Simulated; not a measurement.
Each is relaxed and computed with an electronic-structure code at the PBEsol level (PAW). Which is the only metal?
(A) FeSi2, Cmce (Fe on 8f, Fe on 8d, Si on 16g, Si on 16g)
(B) SiC, P6_422 (Si on 3c, C on 3d)
(C) SiNi, P2_13 (Si on 4a, Ni on 4a)
(D) NiCl2, R-3m (Ni on 3a, Cl on 6c)

C, SiNi, P2_13 (Si on 4a, Ni on 4a). SiNi: metal; SiC: gap 0.77 eV (indirect); NiCl2: gap 0.87 eV (indirect); FeSi2: gap 0.74 eV (indirect). Spin orders computed, not proven ground states: NiCl2, R-3m (Ni on 3a, Cl on 6c) ferromagnetic. Typed or built starts, not in the databases checked: SiC, P6_422 (Si on 3c, C on 3d). Not the usual ambient phase: SiNi, P2_13 (Si on 4a, Ni on 4a); SiC, P6_422 (Si on 3c, C on 3d). Standing as an ambient phase not checked: NiCl2, R-3m (Ni on 3a, Cl on 6c); FeSi2, Cmce (Fe on 8f, Fe on 8d, Si on 16g, Si on 16g). Weakly bound layers, chains or molecules computed without a dispersion correction, so cells and soft constants are ill determined: NiCl2, R-3m (Ni on 3a, Cl on 6c). All cells were relaxed under the symmetry of their starts (and spin orders); stability against distortions was not tested throughout. Rows with no word on spin ran without spin polarisation.

Potentials: the later of the program's two PAW sets.
